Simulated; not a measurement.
Candidates compared on computed values. A cold calorimeter or bolometer resolves small energies when its absorber holds little heat, and in an insulator that falls as (T/Θ)³.

The yardstick is diamond. A cube of 5 mm edge at 1 K; all rows have a gap at this level.

Where the numbers come from: Debye temperature: PBEsol, elastic tensor, Hill average; volume per atom, density: PBEsol, relaxed cell.

Runs started from generated or typed cells of the structure named: diamond; CaF2. Not checked to be the ambient phase: SrClF (P4/nmm, tP6). Of the phases: diamond is metastable against graphite at zero pressure. Spin–orbit coupling is left out unless named.

| crystal | Debye temperature (K) | V (Å³/atom) | density (g/cm³) |
|---|---|---|---|
| diamond, reference | 2230 | 5.61 | 3.56 |
| SrClF (P4/nmm, tP6) | 317 | 19.23 | 4.09 |
| SrTe (rock salt) | 210 | 36.05 | 4.96 |
| CaF2 (fluorite) | 503 | 13.27 | 3.26 |
| BaF2 (fluorite) | 282 | 19.27 | 5.04 |
| SrCl2 (fluorite) | 240 | 27.47 | 3.19 |
| CdF2 (fluorite) | 313 | 13.01 | 6.40 |

Model: C per volume = 1944 J/(K·mol)(T/Θ)³/(0.6022 V) = 3228 (T/Θ)³/V; thermodynamic noise = √(k_B T² C_total); relative noise = noise/noise_ref.

Q: Work out C, noise and relative noise for SrClF (P4/nmm, tP6).

A: 
1. C = 3228 × (1/317)³/19.23 = 5.270e-6 J/K per cm³
2. noise: 1 × √(1.3806×10⁻²³ × 5.270e-6 × 0.125)/1.602×10⁻¹⁹ = 18820 eV
3. relative noise: 18820/1868 = 10.1

Q: Which order results for relative noise (lowest first)?

A: The same steps for every row:

| crystal | C (J/K per cm³) | noise (eV) | noise (relative) |
|---|---|---|---|
| diamond, reference | 5.189e-8 | 1868 | 1.00 |
| SrClF (P4/nmm, tP6) | 5.270e-6 | 18820 | 10.1 |
| SrTe (rock salt) | 9.669e-6 | 25500 | 13.7 |
| CaF2 (fluorite) | 1.911e-6 | 11340 | 6.1 |
| BaF2 (fluorite) | 7.470e-6 | 22410 | 12.0 |
| SrCl2 (fluorite) | 8.500e-6 | 23910 | 12.8 |
| CdF2 (fluorite) | 8.091e-6 | 23330 | 12.5 |

By relative noise (lowest first): diamond (1.00 ± 0.060), CaF2 (6.1 ± 0.37), SrClF (P4/nmm, tP6) (10.1 ± 0.61), BaF2 (12.0 ± 0.72) ≈ CdF2 (12.5 ± 0.75) ≈ SrCl2 (12.8 ± 0.77) ≈ SrTe (13.7 ± 0.82). The ± follows from allowances picked for this note (Debye temperature 4 %, volume per atom 1 %), carried to first order and added in quadrature, each row's own inputs moving alone; ≈ joins neighbours closer than their two ± added in quadrature. On this figure 0 of 6 candidates do clearly better than the reference.

Q: How does Debye temperature go with density in this set, and what is the usual reason?

A: The usual expectation is that Debye temperature falls with density (dense absorbers stop radiation well, but heavy atoms slow sound and lower Θ). These rows show no such trend (rank correlation −0.21 over 7 rows); without SrCl2 it is −0.71.

Θ comes from averaged elastic constants. Free carriers, two-level defects, nuclear spins and metal films add heat capacity that the Debye law lacks. Where several phases of a formula are at hand, those over 0.1 eV/atom above the lowest were not drawn (by r²SCAN where it compared them, else by the largest value; a layered or molecular lowest phase counts only with a dispersion term); other phases could lie lower still. Rows were sampled with a lean to familiar crystals, related or not, whatever their agreement with measurement; tables with many equal figures were not kept. Limits of the draw: gap over 1 eV but for Si, Ge and GaAs, no magnets; for moduli and speeds, an anisotropy index under 2.5, no layered crystals; no unfamiliar magnets, and cubic perovskites only if shown or known to be stable. As a rule kept out of such tables: 4f compounds, open-shell compounds run without a Hubbard term, cells found unstable in the tests at hand, cells close to a higher symmetry, and runs set to a pressure or over 12 % in volume from the crystal's fullest run.
